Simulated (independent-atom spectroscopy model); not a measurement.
Rb₂AgI₃: ion backscattering

Material: Rb₂AgI₃, density 4.26 g/cm³ (from a DFT-relaxed cell). Calculated for a thin film: kinematic factor at the mean atomic weight, Rutherford cross section in the laboratory frame with L'Ecuyer screening, area = atoms × cross section. Energy loss, isotope splitting and nuclear resonances are left out, resolution is ideal, and atoms about as light as the ion give no peak.

Conditions: 2 MeV ⁴He ions, scattering angle 170°.

```
energy (keV)  assignment  relative intensity  kinematic factor  cross section (b/sr)
        1660          Rb                32.5            0.8302                  1.78
        1726          Ag                26.2            0.8630                  2.87
        1765           I               100.0            0.8823                  3.65
```

Problem. How do the shares of the listed intensity compare with the atomic fractions?

Solution. I: 63.0 % of the intensity, 50.0 % of the atoms; Rb: 20.5 % of the intensity, 33.3 % of the atoms; Ag: 16.5 % of the intensity, 16.7 % of the atoms. The Rutherford cross section grows roughly as Z².
